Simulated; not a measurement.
The relaxed structure here is a generated cell of Si2Ni: the first start was made by placing the elements on the sites of a structure type, and the end was not matched to a known phase here, so it may be hypothetical. Known forms of Si2Ni include space group No. 225.

One stationary structure of Si₂Ni. These are PBEsol (plane waves to 420 eV, PAW, scalar-relativistic) values and carry that method's errors.

```cif
data_Ni4Si8
_chemical_formula_sum 'Si8 Ni4'
_space_group_name_H-M_alt 'P 1'
_space_group_IT_number 1
_cell_length_a 5.93686
_cell_length_b 5.51533
_cell_length_c 4.62688
_cell_angle_alpha 90.000
_cell_angle_beta 90.000
_cell_angle_gamma 90.000
loop_
_space_group_symop_operation_xyz
  'x, y, z'
loop_
_atom_site_label
_atom_site_type_symbol
_atom_site_fract_x
_atom_site_fract_y
_atom_site_fract_z
_atom_site_occupancy
Si1 Si 0.08125 0.75000 0.00000 1
Si2 Si 0.91875 0.25000 0.50000 1
Si3 Si 0.91875 0.25000 0.00000 1
Si4 Si 0.08125 0.75000 0.50000 1
Si5 Si 0.38267 0.46948 0.25000 1
Si6 Si 0.38267 0.03052 0.75000 1
Si7 Si 0.61733 0.53052 0.75000 1
Si8 Si 0.61733 0.96948 0.25000 1
Ni1 Ni 0.75622 0.57912 0.25000 1
Ni2 Ni 0.75622 0.92088 0.75000 1
Ni3 Ni 0.24378 0.42088 0.75000 1
Ni4 Ni 0.24378 0.07912 0.25000 1
```

**Question.** Determine the symmetry and give the standard cell with its independent sites.

**Answer.** Space group Pbcm (No. 57); a = 5.937 Å, b = 5.515 Å, c = 4.627 Å, α = 90.00°, β = 90.00°, γ = 90.00°

```csv
atom,site,symmetry,x,y,z
Si,4c,2..,0.0812,0.7500,0.0000
Si,4d,..m,0.3827,0.4695,0.2500
Ni,4d,..m,0.2438,0.0791,0.2500
```

**Question.** Give the shortest distances between elements (the closest pairs, up to four, under 3.6 Å).

**Answer.** Ni–Si 2.30 Å; Si–Si 2.31 Å; Ni–Ni 2.98 Å.

```yaml
volume_per_atom: 12.63 Å³
density: 5.04 g/cm³
band_gap: zero (metallic)
Density of states at the Fermi level: about 0.25 states/eV/atom (0.05 eV Fermi–Dirac broadening, 8×9×10 k-mesh)
```

No spin polarisation in the result. A magnetic state may lie lower.

The end is stationary, and may be a saddle point rather than a minimum.

It was reached from a disturbed copy of a P4/nmm (No. 129) cell, against which it lies -0.11 eV/atom.
